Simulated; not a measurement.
**SrCdSiS4 with one atom moved — 33S NMR of the central transition**

Cell: a COD entry, relaxed with PBE at fixed cell and then changed (atom 9 (S) moved by 0.15 Å).

```cif
data_structure
_symmetry_space_group_name_H-M 'P 1'
_symmetry_Int_Tables_number 1
_cell_length_a 10.2821
_cell_length_b 5.9938
_cell_length_c 5.9938
_cell_angle_alpha 115.803
_cell_angle_beta 90.000
_cell_angle_gamma 90.000
_cell_volume 332.56
loop_
_atom_site_label
_atom_site_type_symbol
_atom_site_fract_x
_atom_site_fract_y
_atom_site_fract_z
_atom_site_occupancy
Sr1 Sr 0.00000 0.00181 0.00181 1
Sr2 Sr 0.50000 0.00181 0.00181 1
Cd3 Cd 0.75000 0.27402 0.60882 1
Cd4 Cd 0.25000 0.60882 0.27402 1
Si5 Si 0.75000 0.70659 0.27122 1
Si6 Si 0.25000 0.27122 0.70659 1
S7 S 0.41805 0.46429 0.91322 1
S8 S 0.58195 0.91322 0.46429 1
S9 S 0.09654 0.46429 0.91322 1
S10 S 0.91805 0.91322 0.46429 1
S11 S 0.75000 0.71301 0.91368 1
S12 S 0.25000 0.91368 0.71301 1
S13 S 0.75000 0.32555 0.19280 1
S14 S 0.25000 0.19280 0.32555 1
```

Sites (sets of like atoms) are named by element and the number of their first atom in this list.

Computed with an electronic-structure code: DFT, PBE, plane waves and PAW, scalar-relativistic, 420 eV cutoff, Γ-centred 3×5×5 k-points, Fermi–Dirac smearing 0.02 eV.

33S has I = 3/2 and Q = -69.40 mb (Pyykkö 2018); at 28.2 T its Larmor frequency is ν₀ = 92.3 MHz. Only the quadrupole interaction is simulated: positions count from each site's isotropic chemical shift, and shift anisotropy, dipolar and J coupling are left out.

Question: Simulate the second-order pattern (static powder, Gaussian broadening 30 kHz) of site S7 (1 Si at 2.15 Å, 1 Cd at 2.60 Å, angle 81°; also 2 Sr at 3.14–3.16 Å).

Answer: The calculation gives C_Q = -15.7 MHz and η = 0.65, so ν_Q = 7.86 MHz and the centre of gravity lies at -828 ppm (-76.4 kHz).

```
offset (kHz)  height
      -402.8       0
      -382.7       6
      -362.6      25
      -342.5      37
      -322.4      39
      -302.3      41
      -282.2      43
      -262.1      44
      -242.0      47
      -221.9      49
      -201.8      52
      -181.7      55
      -161.6      59
      -141.5      64
      -121.4      71
      -101.3      84
       -81.2     100
       -61.1      95
       -41.0      84
       -20.9      80
        -0.8      80
        19.2      78
        39.3      83
        59.4      98
        79.5      76
        99.6      48
       119.7      41
       139.8      37
       159.9      34
       180.0      22
       200.1       5
       220.2       0
```

Without spin–orbit coupling (the program notes it for Cd) the gradients can shift by some per cent, and by up to a factor of two, as the program warns. The atoms aren't relaxed after the move (largest force 2.4 eV/Å).

The run took 2.8 min of wall time (2.8 min of CPU time) and 0.91 GiB at its peak, on 1 thread of Arm Neoverse V2 (aarch64; 32 cores open to the job, memory cap 3.0 GiB, no GPU), a shared host with a load of 0.8 a core.
